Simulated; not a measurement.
## MoOs under strains and displacements

Theory: DFT PBE, scalar-relativistic, plane waves, PAW.

Settings: cutoff 420 eV, Γ-centred mesh 18×18×10 on the computed 2-atom cell, Gaussian smearing of 0.10 eV; no spin polarisation.

Reference cell:

```yaml
crystal:
  lattice:
    - [2.78176, 0.00000, 0.00000]
    - [-1.39088, 2.40907, 0.00000]
    - [0.00000, 0.00000, 4.50706]
  atoms:
    - { symbol: Mo, position: [0.66667, 0.33333, 0.50000] }
    - { symbol: Os, position: [0.33333, 0.66667, 0.00000] }
```

Each variant moves atoms of this cell by the vectors given, if any (Å), and then applies a symmetric strain (tensor components, Cartesian axes). The reference cell isn't relaxed at this level. Energies are per atom at zero smearing, counted from the lowest variant. Pressure is positive in compression.

1. strain (xx yy zz yz xz xy, %) 6.83 6.83 0.83 0.00 0.00 0.00
2. strain (xx yy zz yz xz xy, %) -4.64 -4.64 4.36 0.00 0.00 0.00
3. strain (xx yy zz yz xz xy, %) -2.06 -2.06 0.94 0.00 0.00 0.00

```tsv
result	ΔE (meV/atom)	P (GPa)
A	134.9	18.65
B	0.0	8.69
C	276.7	-32.25
```

Problem. Which variant gave which result?

Solution. A is 2, B is 3, C is 1. The pressure falls as the cell grows: from the smallest volume to the largest the variants are 2, 3, 1.

Spin–orbit coupling is left out, which can shift energies with elements as heavy as these.

Time and hardware: 3 timed runs behind this (PBE single point; inputs of 2 atoms) took 7.8 to 9.9 s of wall time each, on one thread (processor not recorded). The program was a development build.
